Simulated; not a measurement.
## Is this AlTlCl3 stable against decomposition?

All numbers below come from DFT PBE, scalar-relativistic, plane waves, PAW. Settings: cutoff 420 eV, Γ-centred meshes spaced at most about 0.3 Å⁻¹, and about 0.25 Å⁻¹ or finer for metals (2π included), Gaussian smearing. No spin polarisation.

Energies over the elements count from the elements' standard structures at the same level (Cl₂ as a molecule), with no fitted energy shifts.

Temperature and zero-point effects are left out. Spin–orbit coupling, which can matter for Tl, is left out.

The competitors are the elements and 7 reference phases of this chemical system (from databases or known types: AlCl3, AlTlCl4, Tl2Cl3, Tl3Cl, TlCl, TlCl2, TlCl3), relaxed at the same level; other known phases may be missing.

The candidate was reached from: perovskite family, tilts a-a-a-.

```cif
data_structure
_symmetry_space_group_name_H-M 'R-3c:H'
_symmetry_Int_Tables_number 167
_cell_length_a 7.1977
_cell_length_b 7.1977
_cell_length_c 17.6146
_cell_angle_alpha 90.000
_cell_angle_beta 90.000
_cell_angle_gamma 120.000
_cell_volume 790.30
loop_
_atom_site_label
_atom_site_type_symbol
_atom_site_symmetry_multiplicity
_atom_site_Wyckoff_symbol
_atom_site_fract_x
_atom_site_fract_y
_atom_site_fract_z
_atom_site_occupancy
Al1 Al 6 b 0.33333 0.66667 0.16667 1
Tl1 Tl 6 a 0.33333 0.66667 0.41667 1
Cl1 Cl 18 e 0.51738 0.51738 0.25000 1
```

The lowest competing mixture at this composition:

| phase | space group | source | share of atoms | ΔE_f (eV/atom) |
| --- | --- | --- | --- | --- |
| Al | - | element | 0.0500 | 0.000 |
| Tl | - | element | 0.0500 | -0.0058 |
| AlTlCl4 | Pnma (No. 62) | Materials Project | 0.9000 | -1.477 |

The lowest database cell of Tl (-0.0058) lies slightly below the reference, hence the non-zero entry.

Problem. What are the hull's energy here, the candidate's formation energy and its margin?

Solution. The hull lies at -1.330 eV/atom, the weighted sum of the last column. The candidate has -1.039 eV/atom, which is 0.29 eV/atom above it. The candidate matches no cell in the subsets of the Crystallography Open Database and the Materials Project at hand. The margin is far too high for a likely synthesis. It has the rhombohedral perovskite type.
